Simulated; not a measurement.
BeS:
```
CELL_PARAMETERS angstrom
      3.43387     0.00000     0.00000
     -1.71694     2.97382     0.00000
      0.00000     0.00000     5.66094
ATOMIC_POSITIONS crystal
  Be 0.33333 0.66667 0.99947
  S  0.66667 0.33333 0.12553
  Be 0.66667 0.33333 0.49947
  S  0.33333 0.66667 0.62553
```

Relaxed with r²SCAN.

Problem. Give charges and volumes of the independent atoms from Bader basins, DFT-r²SCAN with PAW potentials.

Solution. 

```tsv
atom	Bader charge (e)	Bader volume (Å³)
Be1	+1.67	2.0
S2	-1.67	26.9
```

Space group P6_3mc (wurtzite). The start of the workflow was typed in or built on a structure type; neither database checked (COD, Materials Project) lists it. COD files the formula under space group No. 216, so this cell is another polymorph or a model. Whether it is the stable phase at ambient conditions was not checked. The r²SCAN relaxation kept the symmetry of its start; its stability against distortions is not shown here.

Potentials: the earlier of the program's two PAW sets. The files were generated under PBE; for other functionals the program regenerates the frozen cores, and for LDA and PBEsol the local potential too.
